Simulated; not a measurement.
Input file for the program:

Input:
```yaml
crystal:
  lattice:
    - [-1.4910745713, 1.4910745713, 2.1080279951]
    - [1.4910745713, -1.4910745713, 2.1080279951]
    - [1.4910745713, 1.4910745713, -2.1080279951]
  atoms:
    - { symbol: Ga, position: [0.0, 0.0, 0.0] }
    - { symbol: N, position: [0.5, 0.5, 0.0] }
kpoints:
  mp_grid: { grid: [13, 13, 13] }
hamiltonian:
  xc: r2scan
  pseudopotentials: { kind: paw }
scf:
  occupations: { method: gaussian, width: 0.01 }
relax:
  f_tol: 0.002
  max_steps: 60
  cell: { stress_tol: 0.03 }
output: { eigenvalues: true }
```

Output (shortened):

```
Pseudopotential: Ga, paw, valence charge 13
Pseudopotential: N, paw, valence charge 5
Functional definition: r2SCAN
Crystal: 2 atoms, lattice volume = 18.747 Å³
Basis set: ecut = 500 eV, 531 PW (Γ), exchange–correlation on 96×96×96 points (64 copies of the dense FFT grid, shifted against one another)
Bands: 13, of which v1, the nominal top of the filled ones, is band 9 counted from 1 (8 counted from 0)
Symmetry: 16 space group operations
Space group: I4/mmm (ITA 139), of the structure as read, at distance tolerance 2.7e-5 Å
k-points: 196 of 2197
SCF iter   1: F=—  HF=-4175.381754 eV  |F-HF|=—  |Δ(HF+E_count)|=         —  Δρ=1.65e-2  dr2=1.80e-2  dr2_τ=9.31e-2  ethr=1.77e-3  ⟨swp⟩=4.6  Hψ=13375  notcnv=0
preconditioner: auto → none
SCF iter   2: F=—  HF=-4175.437235 eV  |F-HF|=—  |Δ(HF+E_count)|=   5.55e-2  Δρ=6.88e-3  dr2=4.73e-3  dr2_τ=8.82e-5  ethr=1.00e-4  ⟨swp⟩=2.4  Hψ=6766  notcnv=0
SCF iter   3: F=—  HF=-4175.437608 eV  |F-HF|=—  |Δ(HF+E_count)|=   3.72e-4  Δρ=4.10e-3  dr2=1.13e-3  dr2_τ=1.21e-4  ethr=2.63e-5  ⟨swp⟩=2.5  Hψ=4830  notcnv=0
SCF iter   4: F=—  HF=-4175.437582 eV  |F-HF|=—  |Δ(HF+E_count)|=   2.53e-5  Δρ=9.98e-4  dr2=1.45e-4  dr2_τ=4.04e-5  ethr=6.28e-6  ⟨swp⟩=2.7  Hψ=4817  notcnv=0
SCF iter   5: F=—  HF=-4175.437559 eV  |F-HF|=—  |Δ(HF+E_count)|=   2.36e-5  Δρ=1.72e-4  dr2=5.45e-6  dr2_τ=3.51e-7  ethr=8.04e-7  ⟨swp⟩=2.0  Hψ=3844  notcnv=0
SCF iter   6: F=—  HF=-4175.437560 eV  |F-HF|=—  |Δ(HF+E_count)|=   1.08e-6  Δρ=1.07e-4  dr2=2.18e-6  dr2_τ=1.52e-7  ethr=3.03e-8  ⟨swp⟩=2.0  Hψ=4223  notcnv=0
SCF iter   7: F=—  HF=-4175.437560 eV  |F-HF|=—  |Δ(HF+E_count)|=   3.80e-7  Δρ=5.28e-5  dr2=5.35e-7  dr2_τ=6.27e-9  ethr=1.21e-8  ⟨swp⟩=1.0  Hψ=2561  notcnv=0
SCF iter   8: F=-4175.437559 eV  HF=-4175.437559 eV  |F-HF|=1.93e-8  |Δ(HF+E_count)|=   1.11e-7  Δρ=1.22e-5  dr2=2.97e-8  dr2_τ=2.81e-10  ethr=5.56e-10  ⟨swp⟩=3.0  Hψ=9041  notcnv=0
SCF 1 converged in 8 iterations: F = -4175.437559 eV  dr2 = 2.97e-8
relax step   1: F+E_penalty+E_count = -4175.43755944 eV  Δ(F+E_penalty+E_count) = +0.000e0 eV  max|allowed force component| = 0.0 eV/Å  Δτ_max = 0.0000 Å  P = +0.002 GPa  Ω = 18.747 Å³  (8 SCF iters, dr2 threshold 1.00e-7 eV, accepted)
Crystal: 2 atoms, lattice volume = 18.747 Å³
iter 1 solved again at ethr=1.54e-10 eV; its pass at ethr=3.10e-3 eV (dr2=2.77e-8 eV) is discarded
SCF iter   1: F=—  HF=-4175.437560 eV  |F-HF|=—  |Δ(HF+E_count)|=         —  Δρ=1.22e-5  dr2=2.83e-8  dr2_τ=8.24e-9  ethr=1.54e-10  ⟨swp⟩=2.4  Hψ=15561  notcnv=0
preconditioner: auto → none
SCF iter   2: F=-4175.437560 eV  HF=-4175.437560 eV  |F-HF|=2.24e-9  |Δ(HF+E_count)|=   1.52e-9  Δρ=5.70e-6  dr2=3.33e-9  dr2_τ=1.26e-9  ethr=2.41e-11  ⟨swp⟩=3.0  Hψ=9657  notcnv=0
SCF 2 converged in 2 iterations: F = -4175.437560 eV  dr2 = 3.33e-9
relax step   2: F+E_penalty+E_count = -4175.43755962 eV  Δ(F+E_penalty+E_count) = -1.788e-7 eV  max|allowed force component| = 0.0 eV/Å  Δτ_max = 0.0000 Å  P = +0.002 GPa  Ω = 18.747 Å³  energy of the carried Pulay correction = -6.780e-8 eV  (2 SCF iters, dr2 …
Crystal: 2 atoms, lattice volume = 18.748 Å³
iter 1 solved again at ethr=3.15e-10 eV; its pass at ethr=3.10e-3 eV (dr2=5.66e-8 eV) is discarded
SCF iter   1: F=—  HF=-4175.437559 eV  |F-HF|=—  |Δ(HF+E_count)|=         —  Δρ=2.30e-5  dr2=6.90e-8  dr2_τ=2.01e-7  ethr=3.15e-10  ⟨swp⟩=2.0  Hψ=15835  notcnv=0
preconditioner: auto → none
SCF iter   2: F=—  HF=-4175.437560 eV  |F-HF|=—  |Δ(HF+E_count)|=   1.82e-7  Δρ=9.32e-6  dr2=8.28e-9  dr2_τ=8.93e-10  ethr=3.15e-10  ⟨swp⟩=2.0  Hψ=4312  notcnv=0
SCF iter   3: F=-4175.437560 eV  HF=-4175.437560 eV  |F-HF|=9.13e-10  |Δ(HF+E_count)|=   3.10e-9  Δρ=3.03e-6  dr2=1.19e-9  dr2_τ=2.47e-10  ethr=1.67e-11  ⟨swp⟩=4.0  Hψ=8544  notcnv=0
SCF 3 converged in 3 iterations: F = -4175.437560 eV  dr2 = 1.19e-9
relax step   3: F+E_penalty+E_count = -4175.43755965 eV  Δ(F+E_penalty+E_count) = -2.960e-8 eV  max|allowed force component| = 0.0 eV/Å  Δτ_max = 0.0000 Å  P = -0.007 GPa  Ω = 18.748 Å³  energy of the carried Pulay correction = -5.271e-7 eV  (3 SCF iters, dr2 …
Crystal: 2 atoms, lattice volume = 18.748 Å³
iter 1 solved again at ethr=3.89e-9 eV; its pass at ethr=3.10e-3 eV (dr2=7.00e-7 eV) is discarded
SCF iter   1: F=—  HF=-4175.437560 eV  |F-HF|=—  |Δ(HF+E_count)|=         —  Δρ=3.11e-6  dr2=1.21e-9  dr2_τ=2.63e-10  ethr=3.89e-9  ⟨swp⟩=3.0  Hψ=21403  notcnv=0
preconditioner: auto → none
SCF iter   2: F=—  HF=-4175.437560 eV  |F-HF|=—  |Δ(HF+E_count)|=  6.50e-10  Δρ=1.38e-6  dr2=2.01e-10  dr2_τ=6.40e-11  ethr=6.74e-12  ⟨swp⟩=2.3  Hψ=4158  notcnv=0
SCF iter   3: F=—  HF=-4175.437560 eV  |F-HF|=—  |Δ(HF+E_count)|=  4.64e-11  Δρ=6.75e-7  dr2=2.58e-11  dr2_τ=3.69e-12  ethr=1.12e-12  ⟨swp⟩=2.9  Hψ=4293  notcnv=0
SCF iter   4: F=-4175.437560 eV  HF=-4175.437560 eV  |F-HF|=3.64e-12  |Δ(HF+E_count)|=  9.09e-13  Δρ=1.93e-7  dr2=2.02e-12  dr2_τ=1.88e-13  ethr=1.00e-12  ⟨swp⟩=4.9  Hψ=9695  notcnv=0
SCF 4 converged in 4 iterations: F = -4175.437560 eV  dr2 = 2.02e-12
relax step   4: F+E_penalty+E_count = -4175.43756000 eV  Δ(F+E_penalty+E_count) = -3.471e-7 eV  max|allowed force component| = 0.0 eV/Å  Δτ_max = 0.0000 Å  P = -0.007 GPa  Ω = 18.748 Å³  stress off target by 7.91e-3 GPa  SCF on the basis re-selected at this …
basis re-selected at this cell: Δ(F+E_penalty+E_count) = -3.471e-7 eV, ΔP =  0.000 GPa vs the last step
the relaxation is at rest under the 16 symmetry operations that the run kept from its start: a minimum is not shown …
SCF converged after 4 iterations
Stability not checked: this state was not tested for a lower state beside it, because too few of the mixer's solves of this state at the end of the SCF gave a …
Free energy (F): -4175.437560 eV
Harris-Foulkes:  -4175.437560 eV  (|F-HF|=3.64e-12)
Internal energy: -4175.437560 eV  (E = F + TS)
E sigma→0 (E₀):  -4175.437560 eV
Fermi energy:    13.693140 eV
--- Per-component energies (eV) ---
  E_band       = 38.703412
  E_kinetic    = 248.507185
  E_local      = -1664.599512  (includes V_loc(G=0)·N_el)
  E_nonlocal   = 479.642511
  E_hartree    = 785.201221
  E_xc         = -121.590998
  E_vxc        = -143.120997  (∫ρ·V_xc dr)
  E_paw        = -2141.438353  (= ΣΔE_a)
  E_vpaw       = -459.688068  (= ΣTr[D̂ρ^β])
  E_aug_tail   = -0.000015  (compensation charges beyond the density's cutoff)
  E_vtau       = 7.559861  (kinetic-family band-sum trace: ∫τ·v_τ [+ j·A + Jᵃ·Aᵃ] dr)
  E_ewald      = -1760.476965
  E_core_change = -0.682634  (= ΣΔE_core)
  E_smearing   =  0.000000  (= −TS)
  E_closure    = 0.000000  (closes the sum)
  Σ components = -4175.437560   (vs F -4175.437560, Δ=0.00e0)
  [band-id]    e_kinetic+e_local+e_nonlocal+2·e_hartree+e_vxc+e_vpaw+e_augmentation_tail+e_vtau = 38.703409   (vs E_band 38.703412, Δ=-3.27e-6)
--- Forces (eV/Å), atoms counted from 1 ---
  atom   1  Ga     0.00000000     0.00000000     0.00000000
  atom   2  N      0.00000000     0.00000000     0.00000000
  max |Σ_I F_I| component: 0.0 eV/Å
--- Stress (GPa, compression-positive) ---
       -0.007133       0.000000       0.000000
        0.000000      -0.007133       0.000000
        0.000000       0.000000      -0.007912
  P = ⅓ Tr σ = -0.0074 GPa (-0.074 kbar)
--- Band table (eV; the first three rows and the last of 196) ---
  k-point 0: bands = ["-5.0725", "-1.4394", "-1.4394", "-1.4394", "-1.3589", "-1.3589", "12.5379", "12.5379", "12.5380", "15.9156", "28.4496", "28.4497", "28.4497"]
  k-point 1: bands = ["-4.9185", "-1.4492", "-1.4272", "-1.4272", "-1.3903", "-1.3526", "11.8633", "12.3807", "12.3808", "16.7658", "26.9496", "27.8314", "27.8314"]
  k-point 2: bands = ["-4.4916", "-1.4766", "-1.4414", "-1.3913", "-1.3913", "-1.3353", "10.6875", "11.9491", "11.9491", "18.2595", "24.6849", "25.1665", "27.3542"]
  k-point 195: bands = ["-3.4207", "-1.6044", "-1.2664", "-1.1781", "-1.1662", "1.4200", "5.8763", "9.4372", "10.0185", "14.6836", "21.7430", "26.0986", "28.5499"]
--- Relaxed structure (3 steps of the walk, 3 accepted, 1 SCFs on fresh bases) ---
  F+E_penalty+E_count = -4175.43756000 eV   max|allowed force component| = 0.0 eV/Å   (the final SCF, on the basis selected at the relaxed cell)
  cell:  # Å, volume = 18.7479 Å³
    - [-1.490934809047318, 1.490934809047318, 2.1085090740102097]
    - [1.490934809047318, -1.490934809047318, 2.1085090740102097]
    - [1.490934809047318, 1.490934809047318, -2.1085090740102097]
  atoms:
    - { symbol: Ga, position: [0.0, 0.0, 0.0] }
    - { symbol: N, position: [0.5000000000000001, 0.5000000000000001, 0.0] }
```

Cost: around 21 core-seconds (rough) on shared cores.

Space group Fm-3m (rock salt). This is a known high-pressure phase of the composition, computed here at zero pressure and temperature. The r²SCAN relaxation kept the symmetry of its start; whether a distortion lowers the energy is not shown. Spin–orbit coupling is left out wherever it is not named.

Potentials: the later of the program's two PAW sets.

The program is a plane-wave DFT code.
